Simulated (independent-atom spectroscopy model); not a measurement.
Calculated thin-foil intensities (RBEB ionisation, xraylib yields and rates) for an ideal detector. Only a fixed set of main lines is modelled (Kα, Kβ; from Sc Lℓ, Lη, Lα, Lβ1-4,6,15, Lγ1-3; from Gd Mα and Mβ, which are rough), and Siegbahn partners within 80 eV are merged at their weighted mean. Lines under 0.5 % are left out. Conditions: 60 keV beam, spectrum up to 10 keV.

Q: Every element of the compound shows at least one peak. Which elements are present, and in what ratio?

```tsv
energy (keV)	relative intensity
1.037	4.9
1.068	1.9
1.188	100.0
1.219	42.2
1.291	5.4
2.377	1.6
2.696	41.6
2.834	15.0
2.906	3.5
3.001	2.8
3.144	1.0
3.364	0.60
5.843	10.7
6.438	0.69
6.457	4.7
6.571	1.0
6.844	1.8
7.484	0.81
9.876	59.0
```

In this model the signal per atom, relative to the largest, is 1.00 for the peak at 1.188, 0.970 for the peak at 2.696, 0.752 for the peak at 5.843.

A: EuGe₇Rh₃. Assignments: 1.037 Ge Lℓ, 1.068 Ge Lη, 1.188 Ge Lα1,2, 1.219 Ge Lβ1, 1.291 Ge Lβ3,4, 2.377 Rh Lℓ, 2.696 Rh Lα1,2, 2.834 Rh Lβ1, 2.906 Rh Lβ3,4, 3.001 Rh Lβ2,15, 3.144 Rh Lγ1, 3.364 Rh Lγ2,3, 5.843 Eu Lα1,2, 6.438 Eu Lβ4, 6.457 Eu Lβ1, 6.571 Eu Lβ3, 6.844 Eu Lβ2,15, 7.484 Eu Lγ1, 9.876 Ge Kα1,2. Intensity over signal per atom gives Ge 100.0/1.00 ≈ 100, Rh 41.6/0.970 ≈ 43, Eu 10.7/0.752 ≈ 14, in the ratio 7 : 3 : 1.
